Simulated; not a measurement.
Q: TiGe2 in space group Fddd (No. 70; Ti on 8b, Ge on 16f) is relaxed with PBE in a plane-wave PAW code. What lattice parameters of the conventional cell result?

A: a = 5.077 Å, b = 8.667 Å, c = 8.814 Å.

Q: Give the free coordinates with the occupied sites.

A: In one choice of origin and axes:

```json
[
 {"atom": "Ti", "site": "8b", "symmetry": "222", "x": "0.5000", "y": "0.5000", "z": "0.5000"},
 {"atom": "Ge", "site": "16f", "symmetry": ".2.", "x": "0.0000", "y": "0.1696", "z": "0.0000"}
]
```

Q: Is it a metal or does it have a gap at this level?

A: No gap at this level.

The workflow started from a Materials Project entry (that database holds measured and hypothetical structures alike); the Crystallography Open Database files this formula in space group No. 70, but the cells were not matched. Whether it is the stable phase at ambient conditions was not checked. The PBE relaxation kept the symmetry of its start; whether a distortion lowers the energy is not shown. No spin polarisation was allowed. Scalar-relativistic: spin–orbit coupling is off unless named, which matters more the heavier the elements.

Potentials: the later of the program's two PAW sets.
